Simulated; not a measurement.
The relaxed structure here is a generated cell of GaP: the first start was made by placing the elements on the sites of a structure type, and the end was not matched to a known phase here, so it may be hypothetical. Known forms of GaP include space group No. 216.

A relaxed structure of GaP. Space group Fm-3m (No. 225), rock salt type. Method: r2SCAN (plane waves to 500 eV, PAW, scalar-relativistic).

```cif
data_Ga4P4
_chemical_formula_sum 'Ga4 P4'
_space_group_name_H-M_alt 'Fm-3m'
_space_group_IT_number 225
_space_group_name_Hall '-F 4 2 3'
_cell_length_a 5.11933
_cell_length_b 5.11933
_cell_length_c 5.11933
_cell_angle_alpha 90.000
_cell_angle_beta 90.000
_cell_angle_gamma 90.000
loop_
_atom_site_label
_atom_site_type_symbol
_atom_site_symmetry_multiplicity
_atom_site_Wyckoff_symbol
_atom_site_fract_x
_atom_site_fract_y
_atom_site_fract_z
_atom_site_occupancy
Ga1 Ga 4 a 0.00000 0.00000 0.00000 1
P1 P 4 b 0.50000 0.50000 0.50000 1
```
(The calculation used a cell of 2 atoms; values per cell refer to that cell.)

- Volume per atom = 16.77 Å³
- Band gap = no gap (metallic)
- Density of states at the Fermi level = about 0.60 states/eV/atom (0.05 eV Fermi–Dirac broadening, 16×16×16 k-mesh)
- Shortest distances = Ga–P 2.56 Å
- k-mesh = 16×16×16

Band energies at high-symmetry points (eV from the Fermi level; labels of this space group; no spin-orbit coupling), from −5 eV up to 3.3 eV:

| point | energies |
|---|---|
| Γ | -0.06 -0.06 -0.06 2.18 |
| X | -3.08 -2.91 -2.91 |
| U | -2.16 -0.07 |
| K | -2.16 -0.07 |
| L | 0.14 0.14 3.19 3.19 |
| W | -4.95 -4.95 2.83 |

No spin polarisation in the result.

The run could not lose the symmetry of its start, so the end can be a saddle point.
